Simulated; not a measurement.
ZrS₃:
```
ZrS3
1.0
    5.18529     0.00000     0.00000
    0.00000     3.65005     0.00000
   -1.19599     0.00000     9.16897
Zr S
2 6
Cartesian
  0.69814   2.73754   5.96738
  3.29116   0.91251   3.20160
  4.32134   2.73754   1.62851
 -0.33204   0.91251   7.54046
  0.69797   0.91251   4.10084
  3.29133   2.73754   5.06813
  1.73525   0.91251   7.53449
  2.25405   2.73754   1.63449
```

Relaxed with r²SCAN. Special points in fractions of this cell's reciprocal vectors: Γ (0.000, 0.000, 0.000); Z (0.000, 0.500, 0.000); D (0.000, 0.500, 0.500); B (0.000, 0.000, 0.500); A (-0.500, 0.000, 0.500); E (-0.500, 0.500, 0.500); C2 (-0.500, 0.500, 0.000); Y2 (-0.500, 0.000, 0.000).

**Question.** List the band energies nearest the valence-band maximum at these points for DFT-r²SCAN with PAW potentials.

**Answer.** In eV from the valence-band maximum; about four levels below and three above (degenerate sets whole), none deeper than 8.9 eV; points with the same levels are listed once.

| k | below | above |
|---|---|---|
| Γ | -0.35 -0.30 -0.15 -0.01 | 1.58 1.96 3.69 |
| Z | -1.60 -1.60 -0.72 -0.72 | 3.68 3.68 3.86 3.86 |
| D | -1.68 -1.68 -0.71 -0.71 | 3.69 3.69 3.87 3.87 |
| B | -0.31 -0.26 -0.19 -0.04 | 1.49 2.08 3.67 |
| A | -0.88 -0.41 -0.23 -0.21 | 1.84 1.95 2.10 |
| E | -1.47 -1.47 -0.94 -0.94 | 2.30 2.30 3.63 3.63 |
| C2 | -1.51 -1.51 -0.85 -0.85 | 2.29 2.29 3.56 3.56 |
| Y2 | -0.52 -0.19 -0.15 -0.14 | 1.83 1.95 2.07 |

Space group P2_1/m. The workflow started from a Materials Project entry (that database holds measured and hypothetical structures alike); the Crystallography Open Database copy checked does not list it. Whether it is the stable phase at ambient conditions was not checked. The cell was relaxed with r²SCAN under the symmetry of its start; its stability against distortions is not shown here. No spin polarisation was allowed. A crystal of weakly bound layers computed without a dispersion correction: the cell and the soft elastic constants depend strongly on that. Scalar-relativistic: spin–orbit coupling is off unless named, which matters more the heavier the elements.

Potentials: the earlier of the program's two PAW sets.
